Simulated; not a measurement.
## Pressure against volume in SrTe

The cell was reached from a generator's guess, though it ends in a space group that the part of the Crystallography Open Database at hand lists for this formula.

The calculation used DFT PBE, scalar-relativistic, plane waves, PAW. Plane waves to 420 eV, an 8×8×8 mesh through Γ for the 2-atom cell and 0.02 eV Gaussian smearing; no spin polarisation.

```cif
data_structure
_symmetry_space_group_name_H-M 'Fm-3m'
_symmetry_Int_Tables_number 225
_cell_length_a 6.7185
_cell_length_b 6.7185
_cell_length_c 6.7185
_cell_angle_alpha 90.000
_cell_angle_beta 90.000
_cell_angle_gamma 90.000
_cell_volume 303.26
loop_
_atom_site_label
_atom_site_type_symbol
_atom_site_symmetry_multiplicity
_atom_site_Wyckoff_symbol
_atom_site_fract_x
_atom_site_fract_y
_atom_site_fract_z
_atom_site_occupancy
Sr1 Sr 4 a 0.00000 0.00000 0.00000 1
Te1 Te 4 b 0.50000 0.00000 0.00000 1
```

The cell was set to several volumes, with shape and atoms relaxed at each where symmetry leaves them free. Pressure is positive in compression, and energies count from the lowest row.

| row | V (Å³/atom) | P (GPa) | ΔE (meV/atom) | gap on mesh (eV) |
| --- | --- | --- | --- | --- |
| 1 | 33.359 | 5.41 | 68.8 | 1.43 |
| 2 | 34.496 | 3.72 | 36.5 | 1.53 |
| 3 | 35.633 | ? | ? | ? |
| 4 | 36.771 | 1.05 | 3.6 | 1.71 |
| 5 | 37.908 | 0.00 | 0.0 | 1.78 |
| 6 | 39.045 | -0.90 | 3.3 | 1.85 |
| 7 | 40.182 | -1.67 | 12.5 | 1.91 |
| 8 | 41.699 | -2.52 | 32.4 | 1.99 |

Problem. Find B = −V·ΔP/ΔV from rows 4 and 6 and from rows 1 and 2, and from the two its slope B′ and its value B0 at zero pressure.

Solution. Rows 4 and 6 give −(36.771 + 39.045)/2 × (-0.90 − (1.05))/(39.045 − 36.771) = 32.5 GPa at a mean pressure of 0.08 GPa. Rows 1 and 2 give −(33.359 + 34.496)/2 × (3.72 − (5.41))/(34.496 − 33.359) = 50.4 GPa at a mean pressure of 4.57 GPa. So B′ = (50.4 − 32.5)/(4.57 − (0.08)) = 3.99 and B0 = 32.5 − 3.99 × (0.08) = 32.2 GPa. A third-order Birch–Murnaghan fit to all the energies gives B0 = 32.4 GPa and B′ = 4.2.

Problem. Estimate the pressure and energy of row 3.

Solution. From row 5, V0 = 37.908 × (1 + (0.00)/32.2) = 37.908 Å³/atom. Murnaghan's form P = (B0/B′)·[(V0/V)^B′ − 1] gives (32.2/3.99) × [(37.908/35.633)^3.99 − 1] = 2.26 GPa; the computed pressure is 2.28 GPa, so the estimate is off by -0.02 GPa. The work of compression from row 4, with the mean of the two pressures, gives ΔE = 3.6 + (2.26 + 1.05)/2 × (36.771 − 35.633)/160.2 × 1000 = 15.4 meV/atom (1 eV/Å³ = 160.2 GPa); the computed value is 15.3 meV/atom.

Problem. Fit the gap against pressure through the other rows and estimate it at the computed pressure of row 3.

Solution. Over the 7 rows the mean pressure is 0.7271 GPa and the mean gap is 1.743 eV. The sums of products of deviations are S_xx = 50.46 and S_xy = -3.517, so the slope is -3.517/50.46 = -0.0697 (r = -1.00, rms misfit 0.01 eV). At 2.28 GPa the line gives 1.743 + (-0.0697) × (2.28 − 0.7271) = 1.63 eV. The computed value is 1.62 eV, so the line is off by +0.01 eV, less than the largest miss among the fitted rows (0.02 eV).

Spin–orbit coupling, which can matter for Te, is left out. Kohn–Sham gaps at this level usually fall short of measured ones. The missing spin–orbit coupling can work the other way here. All volumes keep the k mesh of the relaxed cell. A later test with randomly moved atoms came back to the same energy, though modes that don't fit the test's cell weren't probed.

Wall time of the runs with 2 atoms in the input, where recorded: PBE single point (7 runs), 1.1 to 1.8 s each; PBE cell relaxation (2 runs), 3.8 to 13 s each. They ran on one thread of Intel Xeon 6975P-C (Granite Rapids). Launch command: `dft run input.yaml --threads 1 --pin off --max-ram 2560MiB --backend cpu --events-out ev --progress --plain --runs-dir out`. The times give a sense of scale, and aren't a controlled comparison. The hosts were shared, and the program was a development build.
